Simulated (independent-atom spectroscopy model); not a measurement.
Simulated: angle-resolved photoelectron peak ratio of a uniform film on a substrate, with effective attenuation lengths from TPP-2M inelastic mean free paths (nominal band gaps) corrected for elastic scattering by the single-scattering albedo, Dirac-Hartree-Slater cross sections, magic-angle geometry in the dipole approximation. Angles are from the surface normal. Film Ag (10.32 g/cm³) on InP (4.81 g/cm³), photon energy 1486.7 eV, peaks Ag 3d5/2 (film) and In 3d5/2 (substrate).

Attenuation lengths: 1.26 nm for the film peak in the film, 1.19 nm for the substrate peak in the film and 1.98 nm in the substrate.

Question: The model is R = R∞·[1 − exp(−d/(L_f cos θ))]/exp(−d/(L_s cos θ)), with L_f and L_s the lengths of the film and substrate peaks in the film, and R∞ = 1.479 the ratio of the two bulk signals. How thick is the film?

| emission angle (°) | film/substrate ratio |
| --- | --- |
| 0 | 4.10 |
| 10 | 4.21 |
| 20 | 4.60 |
| 30 | 5.40 |
| 40 | 6.96 |
| 45 | 8.30 |
| 50 | 10.4 |
| 55 | 13.8 |

Answer: d = 1.6 nm. At normal emission 1 − exp(−d/L_f) = 0.720 and exp(−d/L_s) = 0.260, which gives R ≈ 4.10.
